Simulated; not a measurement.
TiSnS:
```yaml
crystal:
  lattice:
    - [3.83832, 0.00000, 0.00000]
    - [0.00000, 3.83832, 0.00000]
    - [0.00000, 0.00000, 7.80725]
  atoms:
    - { symbol: Ti, position: [0.00000, 0.50000, 0.70328] }
    - { symbol: Ti, position: [0.50000, 0.00000, 0.29672] }
    - { symbol: Sn, position: [0.00000, 0.00000, 0.00000] }
    - { symbol: Sn, position: [0.50000, 0.50000, 0.00000] }
    - { symbol: S, position: [0.50000, 0.00000, 0.61736] }
    - { symbol: S, position: [0.00000, 0.50000, 0.38264] }
```
The run is spin-polarised; directions of the spins, atom by atom: ↑ ↑ 0 0 0 0.

Relaxed with r²SCAN. Special points in fractions of this cell's reciprocal vectors: Γ (0.000, 0.000, 0.000); X (0.000, 0.500, 0.000); M (0.500, 0.500, 0.000); Z (0.000, 0.000, 0.500); R (0.000, 0.500, 0.500); A (0.500, 0.500, 0.500).

Problem. List the band energies nearest the Fermi level at these points for r²SCAN (plane waves, PAW).

Solution. In eV from the Fermi level; about four levels below and three above (degenerate sets whole), none deeper than 8.9 eV; points with the same levels are listed once.

```
k                      below                above
---  -----------------------  -------------------
Γ ↑  -1.78 -1.78 -1.25 -1.01       0.03 0.03 0.14
X ↑  -1.15 -1.15 -0.59 -0.59  0.30 0.30 1.08 1.08
M ↑  -3.69 -3.69 -1.43 -1.43  0.83 0.83 1.06 1.06
Z ↑  -2.11 -1.58 -1.52 -1.52       0.14 0.20 0.20
R ↑  -1.63 -1.63 -0.36 -0.36  0.56 0.56 1.21 1.21
A ↑  -2.83 -2.83 -2.30 -2.30  0.83 0.83 0.85 0.85
Γ ↓  -1.82 -1.82 -1.07 -1.02  0.43 0.61 0.71 0.71
X ↓  -1.05 -1.05 -0.14 -0.14  0.66 0.66 1.46 1.46
M ↓  -3.71 -3.71 -1.12 -1.12  1.16 1.16 1.47 1.47
Z ↓  -2.07 -1.51 -1.51 -1.41  0.43 0.61 0.79 0.79
R ↓  -3.57 -3.57 -1.46 -1.46  0.15 0.15 0.84 0.84
A ↓  -2.84 -2.84 -2.08 -2.08  1.14 1.14 1.16 1.16
```

Space group P4/nmm. The start of the workflow was typed in or built on a structure type; neither database checked (COD, Materials Project) lists it. Its standing as an ambient phase is unchecked. The r²SCAN relaxation kept the symmetry of its start; whether a distortion lowers the energy is not shown. Magnetic state: ferromagnetic, the only order run, not a proven ground state. Other orbital occupations within this spin state were not tried. No Hubbard U is applied. The compound may be a true metal, but semilocal functionals without U, or a wrong spin order, can also close a gap. Point labels follow the cell of the run. Spin–orbit coupling is left out wherever it is not named.

Potentials: the earlier of the program's two PAW sets. The files were generated under PBE; for other functionals the program regenerates the frozen cores, and for LDA and PBEsol the local potential too.
